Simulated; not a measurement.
According to plane-wave PAW LDA, Tb in the hexagonal phase (P6_3/mmc; Tb on 4f, Tb on 2b) relaxes to a = 3.336 Å, c = 16.301 Å. Tb on 4f has 12 nearest neighbours from 3.33 Å (cuboctahedral); Tb on 2b has 12 nearest neighbours from 3.33 Å (anticuboctahedral).

Electronic character: metallic (no gap). The magnetic state found is ferromagnetic.

The workflow started from a Materials Project entry (that database holds measured and hypothetical structures alike). Its sites differ from those of the usual phase in this space group: another stacking or structure type. Symmetry was held in the LDA relaxation; whether a distortion lowers the energy is not shown. The final state is ferromagnetic, chosen from 4 collinear starts compared on coarse meshes (ties went to the first, and starts can fall back to one state), not a proven ground state. The 4f shell is in the valence, and the state reached may lie above the lowest one. No Hubbard U is applied. Axis ratios of metals converge slowly with the k-mesh, so a and c are less sure than the volume. Spin–orbit coupling is left out wherever it is not named.

Potentials: the later of the program's two PAW sets.
